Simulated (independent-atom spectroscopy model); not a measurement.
## Neutron scattering length density of Hg₃Se₂F₂

Material: Hg₃Se₂F₂, density 8.685 g/cm³ (from a DFT-relaxed cell). Calculated from tabulated bound coherent scattering lengths (real part) and cross sections, with absorption scaled as 1/v; nuclear scattering only.

Wavelength 0.5 Å.

- Scattering length density: 4.26 × 10⁻⁶ Å⁻²
- Critical q: 0.0146 Å⁻¹
- Absorption coefficient: 2.08 cm⁻¹
- Incoherent coefficient: 0.134 cm⁻¹
- N × coherent cross section (no crystal structure): 0.555 cm⁻¹
- 1/e length, absorption and incoherent: 4.52 mm
- X-ray scattering length density at Cu Kα (rₑNΣf₁, Henke): 57.8 × 10⁻⁶ Å⁻²
